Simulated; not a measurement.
Simulated powder pattern, Cu Kα, λ = 1.54184 Å (kinematic, ideal powder, no thermal factors, no anomalous dispersion; the 30 strongest lines at most, above 1 %, up to 2θ = 90°):

| 2θ (°) | d (Å) | I/Imax (%) |
|---|---|---|
| 16.22 | 5.463 | 28 |
| 28.76 | 3.104 | 58 |
| 32.79 | 2.732 | 30 |
| 33.19 | 2.699 | 100 |
| 44.16 | 2.051 | 31 |
| 50.09 | 1.821 | 2.0 |
| 50.96 | 1.792 | 29 |
| 53.84 | 1.703 | 8.2 |
| 58.79 | 1.571 | 25 |
| 59.56 | 1.552 | 6.8 |
| 61.93 | 1.498 | 26 |
| 62.18 | 1.493 | 16 |
| 68.73 | 1.366 | 2.3 |
| 69.68 | 1.349 | 7.7 |
| 74.25 | 1.277 | 3.8 |
| 76.15 | 1.250 | 5.3 |
| 81.48 | 1.181 | 9.3 |
| 82.15 | 1.173 | 5.3 |
| 84.45 | 1.147 | 14 |

The pattern belongs to a structure relaxed with the unnamed program at the r²SCAN level (PAW).

Q: Pick the material that matches.
A. C, R-3m (C on 6c, C on 6c, C on 6c)
B. ScSnCN, P3m1 (Sc on 1b, Sn on 1c, C on 1b, N on 1c)
C. LaNbN3, cubic perovskite
D. C, C2/c (C on 8f, C on 8f)

A: B, ScSnCN, P3m1 (Sc on 1b, Sn on 1c, C on 1b, N on 1c)

Q: Give the lattice parameters.

A: a = 3.584 Å, c = 5.463 Å.

The start of the workflow was typed in or built on a structure type; neither database checked (COD, Materials Project) lists it. Whether it is the stable phase at ambient conditions was not checked. The cell was relaxed with r²SCAN under the symmetry of its start; whether a distortion lowers the energy is not shown. No spin polarisation was allowed. Spin–orbit coupling is left out wherever it is not named.

Potentials: the earlier of the program's two PAW sets.
